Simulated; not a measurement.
### Question
MgSe (zinc blende, F-43m) is relaxed with the unnamed program at the PBEsol level (PAW). What lattice parameters of the conventional cell result?

### Answer
a = 5.937 Å.

### Question
Is it a metal or does it have a gap at this level?

### Answer
A gap of 2.52 eV, direct.

The cell is a constructed one: a structure type filled with these elements; the Crystallography Open Database copy checked does not list it. COD files the formula under space group No. 225, so this cell is another polymorph or a model. Its standing as an ambient phase is unchecked. Symmetry was held in the PBEsol relaxation; its stability against distortions is not shown here. Spin–orbit coupling is left out wherever it is not named.

Potentials: the later of the program's two PAW sets.
